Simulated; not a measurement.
Relaxed MgS (rock salt):

```yaml
crystal:
  lattice:
    - [0.00000, 5.12917, 5.12917]
    - [2.56459, 2.56459, 5.12917]
    - [2.56459, 2.56459, 0.00000]
  atoms:
    - { symbol: Mg, position: [0.00000, 0.50000, 0.50000] }
    - { symbol: Mg, position: [0.50000, 0.50000, 0.50000] }
    - { symbol: S, position: [0.00000, 0.00000, 0.00000] }
    - { symbol: S, position: [0.50000, 0.00000, 0.00000] }
```

The atoms are displaced by Q × the pattern below (from a DFPT mode at X = (0.5, 0.5, 0.0), largest move 1; Q in Å), at fixed cell. It is one choice among 2 degenerate patterns. (q is in reciprocal vectors of the primitive cell; the cell shown is doubled to hold the pattern.)

```csv
atom,x,y,z
Mg1,0.000,1.000,0.000
Mg2,0.000,-1.000,0.000
S3,0.000,-0.749,0.000
S4,0.000,0.749,0.000
```

The numbers are results of LDA (plane waves to 420 eV, PAW, scalar-relativistic), not measurements. k mesh 11×11×11 (Γ-centred), Fermi-Dirac smearing 0.05 eV. MgS was relaxed with its symmetry unable to fall. The relaxation of MgS began in Pnma and ended in this group.

```tsv
Q (Å)	−dE/dQ from forces (eV/Å)
-0.280	1.634
-0.233	1.299
-0.187	0.996
-0.140	0.719
-0.093	0.466
-0.047	0.229
0.000	0.000
0.047	-0.229
0.093	-0.466
0.140	-0.719
0.187	-0.996
0.233	-1.299
0.280	-1.634
```

Question: What harmonic wavenumber does the curvature at Q = 0 give?

Answer: 125 cm⁻¹. E″ = 4.87 eV/Å², M = Σ mᵢ|uᵢ|² = 84.6 u, ν̃ = 521.5·√(|E″|/M).

(For displaced atoms, the force is minus the slope of the energy, and its curvature is a force constant, which sets phonon frequencies.)
